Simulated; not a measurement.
An unnamed-code run. Input:

Unnamed-code input:
```yaml
crystal:
  lattice:
    - [4.3712079211, 2.7898383894, 0.0]
    - [-4.3712079211, 2.7898383894, 0.0]
    - [-2.4176301401, 0.0, 4.4083197067]
  atoms:
    - { symbol: B, position: [0.491748698, 0.508251302, 0.8383398934] }
    - { symbol: B, position: [0.5020092566, 0.1761405055, 0.4839752853] }
    - { symbol: B, position: [0.8238594945, 0.4979907434, 0.4839752853] }
    - { symbol: B, position: [0.4940809488, 0.8309134112, 0.5054367489] }
    - { symbol: B, position: [0.1690865888, 0.5059190513, 0.5054367489] }
    - { symbol: B, position: [0.3070461523, 0.6929538477, 0.1808426568] }
    - { symbol: B, position: [0.6895996881, 0.3104003119, 0.8119275021] }
    - { symbol: B, position: [0.3028710142, 0.1881642299, 0.6950563103] }
    - { symbol: B, position: [0.8118357701, 0.6971289858, 0.6950563103] }
    - { symbol: B, position: [0.6961898213, 0.8174984376, 0.2988075867] }
    - { symbol: B, position: [0.1825015624, 0.3038101787, 0.2988075867] }
    - { symbol: B, position: [0.0003951166, 0.9996048834, 0.9878830428] }
    - { symbol: C, position: [0.503314214, 0.496685786, 0.1756344045] }
    - { symbol: C, position: [0.1255991349, 0.8744008651, 0.8812953344] }
    - { symbol: C, position: [0.8785125394, 0.1214874606, 0.1036053036] }
kpoints:
  mp_grid: { grid: [6, 6, 6] }
  band_path:
    path:
      - [[0.0, 0.0, 0.0], [0.3824632669, 0.3824632669, 0.0]]  # Γ-C
      - [[-0.3824632669, 0.6175367331, 0.0], [-0.5, 0.5, 0.0], [0.0, 0.0, 0.0], [-0.5, 0.5, 0.5], [-0.2717064856, 0.7282935144, 0.5]]  # C_2-Y_2-Γ-M_2-D
      - [[0.2717064856, 0.2717064856, 0.5], [0.0, 0.0, 0.5], [0.0, 0.0, 0.0]]  # D_2-A-Γ
      - [[0.0, 0.5, 0.5], [0.0, 0.0, 0.0], [0.0, 0.5, 0.0]]  # L_2-Γ-V_2
      - [VBM, CBM]
    npoints: 7
basis: { xc_grid: 2 }
hamiltonian:
  xc: pbesol
  pseudopotentials: { paw: { folder: ./paw }, kind: paw }
scf:
  n_extra_bands: 30
  convergence: { dr2_threshold: 0.0000000001 }
  occupations: { method: fixed }
checkpoint: { write: static.run }
output:
  forces: true
  stress: true
  eigenvalues: true
  cutoff_correction: 700 eV
  dos:
    e_range: [-15.0, 12.0]
    de: 0.05
    nscf_kmesh: { grid: [9, 9, 10] }
    projected: { site_lists: { cell: [B, C] } }
```

Output (shortened):

```
Pseudopotentials: kind: paw
Pseudopotential: B, paw, valence charge 3
Pseudopotential: C, paw, valence charge 4
Functional definition: PBEsol
Crystal: 15 atoms, lattice volume = 107.519 Å³
Basis set: ecut = 420 eV, 2125 PW (Γ), exchange–correlation on 72×72×72 points (8 copies of the dense FFT grid, shifted against one another)
Bands: 54, of which v1, the nominal top of the filled ones, is band 24 counted from 1 (23 counted from 0)
Symmetry: 2 space group operations
Space group: Cm (ITA 8), of the structure as read, at distance tolerance 4.8e-5 Å
k-points: 68 of 216 (time reversal used)
PAW frozen core: B, regenerated for the run's functional, and the local potential with it
PAW frozen core: C, regenerated for the run's functional, and the local potential with it
Initial density: superposition of atomic densities (chi_scale 0.1, normalization cell, long waves kept (reshape's long-wave potential 0.08 eV rms))
Initial wavefunctions: pseudopotential atomic-orbital guess
Eigensolver: davidson
Functional: x = pbesol(κ = 0.804, μ = 0.12345679012345678), c = pbesol(β = 0.046)
SCF iter   1: F=—  HF=-2580.061509 eV  |F-HF|=—  |Δ(HF+E_count)|=         —  Δρ=1.11e-1  dr2=1.72e1  ethr=3.10e-3  ⟨swp⟩=5.0  Hψ=13053  notcnv=0  defer=1889
all-band conjugate gradients solve this SCF's bands
preconditioner: auto → Resta (q_TF=auto, 2.385 Å⁻¹)
SCF iter   2: F=—  HF=-2575.018308 eV  |F-HF|=—  |Δ(HF+E_count)|=    5.04e0  Δρ=5.27e-2  dr2=3.60e0  ethr=3.10e-3  ⟨swp⟩=2.0  Hψ=6122  notcnv=0  defer=1765
SCF iter   3: F=—  HF=-2573.689293 eV  |F-HF|=—  |Δ(HF+E_count)|=    1.33e0  Δρ=9.97e-3  dr2=1.29e-1  ethr=3.10e-3  ⟨swp⟩=2.0  Hψ=3876  notcnv=0  defer=1813
SCF iter   4: F=—  HF=-2573.662005 eV  |F-HF|=—  |Δ(HF+E_count)|=   2.73e-2  Δρ=2.80e-3  dr2=7.44e-3  ethr=2.68e-4  ⟨swp⟩=3.0  Hψ=6023  notcnv=0  defer=1895
SCF iter   5: F=—  HF=-2573.664338 eV  |F-HF|=—  |Δ(HF+E_count)|=   2.33e-3  Δρ=8.08e-4  dr2=6.00e-4  ethr=1.55e-5  ⟨swp⟩=2.1  Hψ=3560  notcnv=0  defer=1904
SCF iter   6: F=—  HF=-2573.664575 eV  |F-HF|=—  |Δ(HF+E_count)|=   2.38e-4  Δρ=2.33e-4  dr2=5.13e-5  ethr=1.25e-6  ⟨swp⟩=2.0  Hψ=3725  notcnv=0  defer=1903
SCF iter   7: F=—  HF=-2573.664591 eV  |F-HF|=—  |Δ(HF+E_count)|=   1.52e-5  Δρ=3.93e-5  dr2=1.28e-6  ethr=1.07e-7  ⟨swp⟩=2.0  Hψ=3625  notcnv=0  defer=1651
SCF iter   8: F=—  HF=-2573.664591 eV  |F-HF|=—  |Δ(HF+E_count)|=   3.47e-7  Δρ=7.68e-6  dr2=5.91e-8  ethr=2.67e-9  ⟨swp⟩=2.0  Hψ=3675  notcnv=0  defer=1620
SCF iter  11: F=-2573.664591 eV  HF=-2573.664591 eV  |F-HF|=1.36e-12  |Δ(HF+E_count)|=  7.00e-11  Δρ=1.43e-7  dr2=2.23e-11  ethr=1.00e-12  ⟨swp⟩=13.3  Hψ=24919  notcnv=0
SCF 1 converged in 11 iterations: F = -2573.664591 eV  dr2 = 2.23e-11
NSCF: frozen V_eff on 68 k-points
NSCF: frozen V_eff on 68 k-points
NSCF: frozen V_eff on 68 k-points
NSCF: frozen V_eff on 68 k-points
NSCF: frozen V_eff on 68 k-points
NSCF: frozen V_eff on 59 k-points
NSCF: frozen V_eff on 30 k-points
NSCF: frozen V_eff on 17 k-points
NSCF: frozen V_eff on 10 k-points
NSCF: frozen V_eff on 10 k-points
NSCF: frozen V_eff on 75 k-points
NSCF: frozen V_eff on 230 k-points
SCF converged after 11 iterations
Free energy (F): -2573.664591 eV
Harris-Foulkes:  -2573.664591 eV  (|F-HF|=1.36e-12)
Internal energy: -2573.664591 eV  (E = F + TS)
E sigma→0 (E₀):  -2573.664591 eV
Estimated correction to a cutoff of 700 eV: -0.016740 eV
Fermi energy:    8.301951 eV
--- Per-component energies (eV) ---
  E_band       = 103.568702
  E_kinetic    = 868.454057
  E_local      = -610.291141  (includes V_loc(G=0)·N_el)
  E_nonlocal   = 165.839845
  E_hartree    = 187.798498
  E_xc         = -535.737610
  E_vxc        = -640.905972  (∫ρ·V_xc dr)
  E_paw        = -1189.087450  (= ΣΔE_a)
  E_vpaw       = -55.125219  (= ΣTr[D̂ρ^β])
  E_aug_tail   = 0.000133  (compensation charges beyond the density's cutoff)
  E_ewald      = -1460.880756
  E_core_change = 0.239832  (= ΣΔE_core)
  E_smearing   =  0.000000  (= −TS)
  E_closure    =  0.000000  (closes the sum)
  Σ components = -2573.664591   (vs F -2573.664591, Δ=0.00e0)
  [band-id]    e_kinetic+e_local+e_nonlocal+2·e_hartree+e_vxc+e_vpaw+e_augmentation_tail = 103.568698   (vs E_band 103.568702, Δ=-3.72e-6)
--- Forces (eV/Å), atoms counted from 1 ---
  atom   1  B      0.00009217     0.00000000    -0.00007182
  atom   2  B     -0.00014161     0.00001897    -0.00002243
  atom   3  B     -0.00014161    -0.00001897    -0.00002243
  atom   4  B     -0.00001173    -0.00002638     0.00014878
  atom   5  B     -0.00001173     0.00002638     0.00014878
  atom   6  B      0.00005666     0.00000000     0.00002370
  atom   7  B      0.00006994     0.00000000    -0.00005450
  atom   8  B      0.00013273    -0.00005491    -0.00001070
  atom   9  B      0.00013273     0.00005491    -0.00001070
  atom  10  B      0.00002674    -0.00009861    -0.00001549
  atom  11  B      0.00002674     0.00009861    -0.00001549
  atom  12  B      0.00056691     0.00000000    -0.00008853
  atom  13  C      0.00050721     0.00000000     0.00018763
  atom  14  C     -0.00048323     0.00000000     0.00017164
  atom  15  C     -0.00082369     0.00000000    -0.00036884
  max |Σ_I F_I| component: 1.76e-6 eV/Å
--- Stress (GPa, compression-positive) ---
       -0.006503       0.000000       0.002485
        0.000000       0.003960       0.000000
        0.002486       0.000000       0.001646
  P = ⅓ Tr σ = -0.0003 GPa (-0.003 kbar)
  The stress holds the Pulay correction. Without it, at fixed plane waves, as pw.x and ABINIT print it: P = -0.2668 GPa
  The stress includes an estimate of the error left by incomplete SCF convergence (largest component 0.0000 GPa).
--- Band table (eV; the first three rows and the last of 68) ---
  k-point 0: bands = ["-7.9146", "-4.7288", "-3.7439", "-2.7440", "-2.1285", "-1.6921", "-0.3180", "0.4045", "0.7971", "1.4706", "1.5197", "2.4008", "2.5550", "2.6645", "2.8529", "5.1518", "5.5977", "6.0556", "6.5362", "6.7735", "7.2785", "7.3062", "7.5771", "8.1168", "13.2500", "13.5345", "13.5906", "14.0471", "14.5106", "15.2526", "15.4392", "15.7379", "15.9744", "16.0058", "16.9928", "17.0819", "17.5538", "17.9377", "18.3867", "18.5934", "18.7135", "18.7729", "19.0595", "19.1028", "19.2855", "20.2612", "20.7157", "20.8627", "22.1824", "23.6642", "23.8594", "23.9682", "24.4803", "24.6457"]
  k-point 1: bands = ["-7.7960", "-4.9576", "-3.8567", "-2.9484", "-2.1435", "-1.6956", "0.1254", "0.6171", "0.9350", "1.0003", "1.5071", "1.8819", "3.3086", "3.3602", "3.5778", "4.6277", "5.1488", "5.9125", "6.3518", "6.7141", "7.1101", "7.2926", "7.4294", "8.1047", "12.6881", "13.3849", "13.4366", "14.3541", "14.6259", "14.9732", "15.2669", "15.7104", "15.7835", "16.3732", "17.0308", "17.1364", "17.5659", "18.0512", "18.2276", "18.2790", "18.7507", "18.9153", "18.9945", "19.4713", "20.0170", "20.5175", "21.3660", "21.6845", "22.2919", "23.0096", "23.3445", "23.7010", "24.1000", "24.5448"]
  k-point 2: bands = ["-7.4828", "-5.5371", "-3.9988", "-3.2218", "-2.1573", "-1.5789", "0.1542", "0.2863", "1.3537", "1.3877", "1.9366", "2.7272", "3.0394", "3.8196", "4.2134", "4.8111", "4.8863", "5.6694", "5.8338", "6.0503", "6.7971", "7.2087", "7.2211", "8.1097", "11.6687", "12.7460", "12.8337", "14.0936", "14.1202", "15.2077", "15.6179", "16.1053", "16.2328", "16.5998", "16.9104", "17.0006", "17.7386", "17.9461", "18.2591", "18.6117", "18.9400", "19.7703", "20.0746", "20.3910", "20.7613", "21.0172", "21.5523", "21.7089", "22.1722", "22.3808", "22.7270", "23.5396", "23.6179", "23.8686"]
  k-point 67: bands = ["-7.2554", "-5.3900", "-4.2253", "-3.3923", "-2.3547", "-2.1619", "-0.6242", "-0.3680", "1.3703", "2.1952", "2.5110", "3.1445", "3.4618", "4.5481", "4.5981", "5.3284", "5.4072", "5.5921", "6.0612", "6.7286", "7.0852", "7.2340", "7.3027", "7.8192", "11.1847", "11.7184", "12.4715", "12.4859", "13.2123", "13.9370", "14.7435", "15.6392", "15.8855", "16.4940", "16.8111", "16.8200", "17.2311", "18.0001", "18.2748", "18.3287", "18.8975", "19.4924", "19.8644", "20.0303", "20.7121", "21.2288", "22.2560", "22.3612", "23.1519", "23.1583", "23.4552", "23.4874", "24.0907", "24.2236"]
  band table: 54 of 54 bands, residual norms ≤ 1.0e-3 eV
```

Cost: roughly 5 core-minutes on shared cores.

The first step of the workflow began from a Materials Project structure, measured or hypothetical; the Crystallography Open Database copy checked does not list it. Whether it is the stable phase at ambient conditions was not checked. The cell was relaxed with PBEsol under the symmetry of its start; phonons on a q-mesh show no instability.

Potentials: the earlier of the program's two PAW sets. The files were generated under PBE; for other functionals the program regenerates the frozen cores, and for LDA and PBEsol the local potential too.

The unnamed code is a plane-wave DFT program.
